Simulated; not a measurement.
MgO:
```yaml
crystal:
  lattice:
    - [0.00000, 2.07963, 2.07963]
    - [2.07963, 0.00000, 2.07963]
    - [2.07963, 2.07963, 0.00000]
  atoms:
    - { symbol: Mg, position: [0.50000, 0.50000, 0.50000] }
    - { symbol: O, position: [0.00000, 0.00000, 0.00000] }
```

x, y and z are the axes in which the lattice vectors are written.

**Question.** Give the high-frequency dielectric tensor and the Born effective charge tensors of the independent atoms from DFPT, LDA (plane waves, PAW).

**Answer.** 
ε∞:
```
3.18  0.00  0.00
0.00  3.18  0.00
0.00  0.00  3.18
```
Z* of atom 1 (Mg), rows: field, columns: displacement, in e:
```
1.97  0.00  0.00
0.00  1.97  0.00
0.00  0.00  1.97
```
Z* of atom 2 (O), rows: field, columns: displacement, in e:
```
-1.97   0.00   0.00
 0.00  -1.97   0.00
 0.00   0.00  -1.97
```

Space group Fm-3m (rock salt). The LDA relaxation started from a trigonal HgO-type structure (space group 152) and ended in rock salt; phonons on a q-mesh show no instability. The volume moved by -42 % from the start of the relaxation.

Potentials: the later of the program's two PAW sets.
